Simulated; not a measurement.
One stationary structure of InAs. Calculation: PBEsol (plane waves to 420 eV, PAW, scalar-relativistic).

```
CELL_PARAMETERS angstrom
      0.00000     2.82577     2.82577
      2.82577     0.00000     2.82577
      2.82577     2.82577     0.00000
ATOMIC_POSITIONS crystal
  In 0.50000 0.50000 0.50000
  As 0.00000 0.00000 0.00000
```

**Question.** Find the space group and the Wyckoff positions (tolerance 0.01 Å).

**Answer.** Space group Fm-3m (No. 225); a = b = c = 5.652 Å, α = β = γ = 90.00°

| atom | site | symmetry | x | y | z |
|---|---|---|---|---|---|
| In | 4b | m-3m | 0.5000 | 0.5000 | 0.5000 |
| As | 4a | m-3m | 0.0000 | 0.0000 | 0.0000 |

This is the rock salt type.

**Question.** Give the shortest distances between elements (the closest pairs, up to four, under 3.6 Å).

**Answer.** As–In 2.83 Å.

The volume per atom is 22.56 Å³ and the band gap is zero (metallic). The density of states at the Fermi level is about 0.55 states/eV/atom (0.05 eV Fermi–Dirac broadening, 14×14×14 k-mesh).

No spin polarisation in the result.

The run could not lose the symmetry of its start; a randomly shaken copy of 4 atoms returns to this structure.

The relaxed structure has the type that InAs is known to take under pressure; here it was relaxed at zero pressure, from a generated start.
